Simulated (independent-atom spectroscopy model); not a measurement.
## Electron backscattering and penetration of Al₂O₃

Material: Al₂O₃, density 3.95 g/cm³ (nominal value). Monte Carlo simulation with 6000 electron tracks, free-atom Dirac elastic cross sections and the Joy-Luo stopping power; no straggling, secondaries or channelling.

Input settings:

```yaml
task: "sem"
elements: ["Al", "O"]
counts: [2, 3]
density: 3.95   # g/cm^3
beam_energy: [7, 20, 25]   # keV
tilt: 0   # deg
```

Beam tilt 0° from the normal.

| beam (keV) | backscatter coefficient | mean exit energy / beam energy | depth holding 99 % of tracks (nm) | median deposition depth (nm) | radius holding 90 % of exits (nm) |
| --- | --- | --- | --- | --- | --- |
| 7 | 0.12 | 0.60 | 360 | 140 | 220 |
| 20 | 0.11 | 0.58 | 2200 | 900 | 1400 |
| 25 | 0.11 | 0.57 | 3300 | 1300 | 2000 |

Run: 1.4 s of CPU time on 1 thread of Intel(R) Xeon(R) Processor @ 2.60GHz (shared host), peak memory 0.87 GiB.
